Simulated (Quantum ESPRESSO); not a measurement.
Field gradients of CdBr$_{2}$ from PBE PAW (JTH datasets; density from pw.x of a modified build of Quantum ESPRESSO, gradients reconstructed from it by a script). The input of pw.x:

```
&CONTROL
  calculation = 'scf'
  prefix = 'x'
  pseudo_dir = './pseudo'
  outdir = './out'
  tprnfor = .true.
/
&SYSTEM
  ibrav = 0
  nat = 6
  ntyp = 2
  ecutwfc = 40
  ecutrho = 160
  occupations = 'fixed'
  nbnd = 30
/
&ELECTRONS
  conv_thr = 1e-11
/
ATOMIC_SPECIES
Cd 112.414 Cd.GGA_PBE-JTH.UPF
Br 79.904 Br.GGA_PBE-JTH.UPF
CELL_PARAMETERS angstrom
    4.019519813363     0.000000000000     0.000000000000
   -2.009759906682     3.481006269387     0.000000000000
    0.000000000000     0.000000000000    12.935680000000
ATOMIC_POSITIONS crystal
Cd     0.666667000000     0.333333000000     0.875010000000
Cd     0.333333666667     0.666666333333     0.375010000000
Br     0.000000333333    -0.000000333333     0.754120000000
Br     0.000000333333    -0.000000333333     0.254120000000
Br     0.333333666667     0.666666333333     0.995860000000
Br     0.666667000000     0.333333000000     0.495860000000
K_POINTS automatic
7 7 2 0 0 0
```
The geometry is a computed Materials Project entry, not a measured one. It is CdBr2 in P6₃mc; whether this form has been observed was not checked. Stability against distortions was not tested. The layers lie 3.3 Å apart; this gap hangs on dispersion, and neither it nor the stacking was checked against the measured crystal.

Vzz is the sum of three terms, each taken along its main axis: the smooth valence density, the ions (nucleus and frozen core) with the augmentation charges of all other spheres, and the all-electron minus smooth density in the atom's own sphere. The split hangs on the datasets.  Cores are frozen. Against all-electron runs on small test molecules, this scheme's |Vzz| missed by −5 % on Br. Cd had no test against all-electron runs.

```csv
site,smooth valence density,ions and other spheres,own sphere,Vzz (a.u.)
"Cd (atoms 1, 2)",0.105,-0.108,?,?
"Br1 (atoms 3, 4)",-0.002,-0.010,?,?
"Br2 (atoms 5, 6)",-0.003,-0.009,?,?
```

Problem. Some entries are withheld; supply them.

Solution. 
- Cd (atoms 1, 2), own sphere: 0.110
- Cd (atoms 1, 2), Vzz (a.u.): 0.107
- Br1 (atoms 3, 4), own sphere: -0.474
- Br1 (atoms 3, 4), Vzz (a.u.): -0.485
- Br2 (atoms 5, 6), own sphere: -0.474
- Br2 (atoms 5, 6), Vzz (a.u.): -0.486
